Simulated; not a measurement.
Input:

CuI:
```cif
data_Cu2I2
_chemical_formula_sum 'Cu2 I2'
_space_group_name_H-M_alt 'P63mc'
_space_group_IT_number 186
_space_group_name_Hall 'P 6c -2c'
_cell_length_a 4.13091
_cell_length_b 4.13091
_cell_length_c 6.81136
_cell_angle_alpha 90.000
_cell_angle_beta 90.000
_cell_angle_gamma 120.000
loop_
_atom_site_label
_atom_site_type_symbol
_atom_site_symmetry_multiplicity
_atom_site_Wyckoff_symbol
_atom_site_fract_x
_atom_site_fract_y
_atom_site_fract_z
_atom_site_occupancy
Cu1 Cu 2 b 0.33333 0.66667 0.37361 1
I1 I 2 b 0.33333 0.66667 0.00139 1
```

This is the LDA-relaxed structure.

Q: All from DFT-LDA with PAW potentials, unless another level is named. Predict the static dielectric constant ε0 (ions relaxed, cell fixed).

A: 7.33 (xx = yy), 7.59 (zz).

Q: What about the Born charges (a third of the trace)?

A: Cu +0.90, I -0.90 e.

Q: Predict the electronic dielectric constant ε∞ (DFPT).

A: 6.62 (xx = yy), 6.78 (zz).

Space group P6_3mc (wurtzite). The first step of the workflow began from a Materials Project structure, measured or hypothetical; the Crystallography Open Database files this formula in space group No. 186, but the cells were not matched. It is not the phase usual at ambient conditions (space group No. 216). The cell was relaxed with LDA under the symmetry of its start; phonons on a q-mesh show no instability. The run is not spin-polarised. Spin–orbit coupling is left out wherever it is not named.

Potentials: the later of the program's two PAW sets.
